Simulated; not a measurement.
Relaxed-ion elastic tensor of Ce (fcc (Cu type), space group No. 225) in GPa (Voigt order), PBEsol in a plane-wave PAW code; density 9.71 g/cm³, 23.95 Å³ per atom.

```
70.4  38.3  38.3   0.0   0.0   0.0
38.3  70.4  38.3   0.0   0.0   0.0
38.3  38.3  70.4   0.0   0.0   0.0
 0.0   0.0   0.0  61.4   0.0   0.0
 0.0   0.0   0.0   0.0  61.4   0.0
 0.0   0.0   0.0   0.0   0.0  61.4
```

Q: Is the crystal mechanically stable?

A: Yes: the smallest eigenvalue of C is 32.2 GPa.

Q: Work out the Voigt, Reuss and Hill averages.

A: K_V = 49.0, K_R = 49.0, K_H = 49.0; G_V = 43.3, G_R = 28.9, G_H = 36.1 GPa.

Q: Give Young's modulus, Poisson's ratio, Pugh's ratio and the universal anisotropy index.

A: E = 9KG/(3K + G) = 86.9 GPa; ν = 0.20; K/G = 1.36 (brittle by the Pugh limit of 1.75); A_U = 5G_V/G_R + K_V/K_R − 6 = 2.49.

Q: Estimate the sound speeds and the Debye temperature.

A: v_l = √((K + 4G/3)/ρ) = 3160 m/s, v_t = √(G/ρ) = 1930 m/s, mean 2130 m/s; Θ = (h/k)(3n/4πV)^(1/3) v_m = 220 K.

Q: Give the Zener ratio and Young's modulus along [100], [110] and [111].

A: A = 2C44/(C11 − C12) = 3.82; 1/E = S11 − 2(S11 − S12 − S44/2)Γ with Γ = 0, 1/4, 1/3 gives 43.5, 86.8, 130 GPa.

Q: Solve the Christoffel equation for the three sound speeds along [100], [110], [111].

A: Eigenvalues of C_ijkl n_j n_l equal ρv². In km/s, slowest first: [100] 2.51, 2.51, 2.69; [110] 1.29, 2.51, 3.45; [111] 1.79, 1.79, 3.67.

Space group Fm-3m (fcc (Cu type)). The PBEsol relaxation kept the symmetry of its start. The workflow began spin-polarised and lost its moments. The volume lies over 15 % below that of the usual fcc cell, γ-Ce, which has local 4f moments: this non-magnetic state resembles the collapsed α-Ce, but is clearly denser than even that phase is in experiment, as PBEsol overbinds it. So the constants aren't those of γ-Ce, and are no close guide to those of real α-Ce. The 4f shell is in the valence. No Hubbard U is applied. As this level gives no gap, shear constants depend on the k-mesh and smearing (Fermi–Dirac, 0.1 eV here). On the denser mesh and wider smearing of the elastic run this cell carries a stress of 0.4 GPa. Spin–orbit coupling is left out wherever it is not named.

Potentials: the earlier of the program's two PAW sets. The files were generated under PBE; for other functionals the program regenerates the frozen cores, and for LDA and PBEsol the local potential too.
